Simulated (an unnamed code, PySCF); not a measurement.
A molecule has these computed properties:

highest occupied level (M06-2X/def2-TZVPD, PySCF; gas phase, geometry B3LYP-D3(BJ)/def2-TZVPD): -15.63 eV
orbital gap (CAM-B3LYP/def2-TZVPD, PySCF; gas phase, geometry B3LYP-D3(BJ)/def2-TZVPD): 5.78 eV
mean static polarisability (CAM-B3LYP/def2-TZVPD, PySCF; gas phase, geometry B3LYP-D3(BJ)/def2-TZVPD): 35.1 bohr³
vertical electron affinity (to the doublet; negative means unbound) (CCSD(T)/CBS(def2-TZVPPD,def2-QZVPPD), the unnamed code; geometry B3LYP-D3(BJ)/def2-TZVP (unnamed code). Frozen core, no spin-orbit coupling): 8.64 eV
orbital gap (M06-2X/def2-TZVPD, PySCF; gas phase, geometry B3LYP-D3(BJ)/def2-TZVPD): 5.61 eV
vertical ionisation energy (to the doublet) (CCSD(T)/CBS(def2-TZVPPD,def2-QZVPPD), the unnamed code; geometry B3LYP-D3(BJ)/def2-TZVP (unnamed code). Frozen core, no spin-orbit coupling): 16.91 eV
mean static polarisability (M06-2X/def2-TZVPD, PySCF; gas phase, geometry B3LYP-D3(BJ)/def2-TZVPD): 35.0 bohr³
highest occupied level (CAM-B3LYP/def2-TZVPD, PySCF; gas phase, geometry B3LYP-D3(BJ)/def2-TZVPD): -15.81 eV

Problem. To which candidate do these values belong?
(A) H2Cd (SMILES [CdH2])
(B) CdI+ (SMILES [Cd+][I])
(C) HCdFO (SMILES [OH][Cd][F])
(D) CdCl+ (SMILES [Cl][Cd+])

Solution. D, CdCl+ (SMILES [Cl][Cd+]). The others differ: H2Cd (SMILES [CdH2]) has highest occupied level -9.18 eV (CAM-B3LYP/def2-TZVPD, PySCF; gas phase, geometry PBE0-D3(BJ)/def2-TZVPD) and orbital gap 9.16 eV (CAM-B3LYP/def2-TZVPD, PySCF; gas phase, geometry PBE0-D3(BJ)/def2-TZVPD); HCdFO (SMILES [OH][Cd][F]) has orbital gap 8.88 eV (M06-2X/def2-TZVPD, PySCF; gas phase, geometry PBE-D3(BJ)/def2-TZVP) and highest occupied level -10.31 eV (M06-2X/def2-TZVPD, PySCF; gas phase, geometry PBE-D3(BJ)/def2-TZVP); CdI+ (SMILES [Cd+][I]) has mean static polarisability 58.6 bohr³ (M06-2X/def2-TZVPD, PySCF; gas phase, geometry B3LYP-D3(BJ)/def2-TZVP) and orbital gap 4.47 eV (M06-2X/def2-TZVPD, PySCF; gas phase, geometry B3LYP-D3(BJ)/def2-TZVP).
